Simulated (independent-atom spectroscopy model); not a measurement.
**X-ray reflectivity of C / SnO₂ / InP**

Simulated: specular X-ray reflectivity by Parratt recursion with Névot-Croce roughness and Henke factors; no beam divergence or background; θ is the grazing angle of incidence, not 2θ. Photon energy 17479.3 eV; layers from the top.

| layer | density (g/cm³) | thickness (nm) | roughness of its top (nm) |
| --- | --- | --- | --- |
| C | 2.07 | 3.91 | 0.56 |
| SnO₂ | 6.11 | 1.79 | 0.6 |
| InP | 4.81 | substrate | 0.6 |

(θ (°), log₁₀ R): (0.100, -0.01), (0.150, -0.80), (0.200, -1.83), (0.250, -2.65), (0.300, -3.37), (0.350, -3.39), (0.400, -3.28), (0.450, -3.29), (0.500, -3.41), (0.550, -3.63), (0.600, -3.94), (0.650, -4.35), (0.700, -4.92), (0.750, -5.63), (0.800, -5.85), (0.850, -5.66), (0.900, -5.63), (0.950, -5.75), (1.000, -5.96), (1.050, -6.23), (1.100, -6.55), (1.150, -6.90), (1.200, -7.30), (1.250, -7.83), (1.300, -8.73)

The reflectivity stays below one half from 0.15° on. Away from its ends the grid shows 2 minima deeper than 0.02 in log₁₀ R, and log₁₀ R is -8.7 at 1.3°.
